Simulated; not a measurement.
**Competing defect configurations in diamond, charge 0**

Calculated with an electronic-structure code (density functional theory, PAW, plane waves); no spin–orbit coupling unless a column names it. Supercell C64N, charge 0, a = 7.108 Å, b = 7.108 Å, c = 7.108 Å, α = 90.00°, β = 90.00°, γ = 90.00°, the single k point (¼, ¼, ¼) without its symmetry partners. All starts hold the same atoms, so total energies compare directly. Each was relaxed with PBEsol in a fixed cell; other functionals are single points on PBEsol atoms.

Starts (places in fractions of the cell):
- start 1: an added N started as a split pair with a C atom at (0.500, 0.500, 0.500)
- start 2: N started in the widest void at (0.375, 0.375, 0.375)
- start 3: N started on a C site and C started in the widest void, 1.78 Å apart on the ideal sites at (0.500, 0.500, 0.500; 0.500, 0.500, 0.750)
- start 4: N started at a second open point at (0.812, 0.562, 0.562)
- start 5: N started midway between two neighbours at (0.562, 0.562, 0.562)

Task: Which start is likely to end lowest, and by about how much?

Result: PBEsol: start 2, start 3 (one structure), by 0.91 eV over the next; r²SCAN: start 2, start 3 (one structure), by 1.02 eV over the next; HSE06: start 2, start 3 (one structure), by 1.03 eV over the next.

| start | PBEsol energy above the lowest (eV) | r²SCAN energy above the lowest (eV) | HSE06 energy above the lowest (eV) | moment (μB; PBEsol, HSE06) | nearest atoms at the end (Å) |
| --- | --- | --- | --- | --- | --- |
| start 1 | 1.43 | 1.55 | 1.53 | 1.0; 1.0 | C 1.27, C 1.28, C 1.84, C 1.95 |
| start 2 | 0.00 | 0.00 | 0.00 | 1.0; 1.0 | C 1.27, C 1.38, C 1.38, C 2.19 |
| start 3 | 0.00 | 0.00 | 0.00 | 1.0; 1.0 | C 1.27, C 1.38, C 1.38, C 2.19 |
| start 4 | 0.91 | 1.02 | 1.03 | 1.0; 1.0 | C 1.27, C 1.27, C 1.84, C 1.91 |
| start 5 | 1.43 | 1.55 | 1.53 | 1.0; 1.0 | C 1.27, C 1.28, C 1.84, C 1.95 |

The functionals agree on the lowest. By HSE06 the Boltzmann weight of the second against the lowest is about 7e-06 at 1000 K, before site counts and vibrations.

Nearest atoms count from the first placed atom, else from the first vacant site. Each end is a point of small forces, not tested as a minimum, and a lower structure may exist that no start reached.

Wall-clock times with 65 atoms in the input: r2SCAN single point (5 runs), 6.3 to 8.1 s each; HSE06 single point (5 runs), 13 to 24 s each; PBEsol relaxation (5 runs), 21 to 36 s each. They ran on one NVIDIA H100 GPU, with 4 threads of AMD EPYC 7R13. Launch command: `dft run in.yaml --threads 4 --pin off --max-ram 61750MiB --runs-dir r --events-out ev --progress --plain --backend cuda --devices 0, --max-vram 37GiB`. This isn't a like-for-like benchmark. The hosts were shared, so the times are rough. The program was a development build.
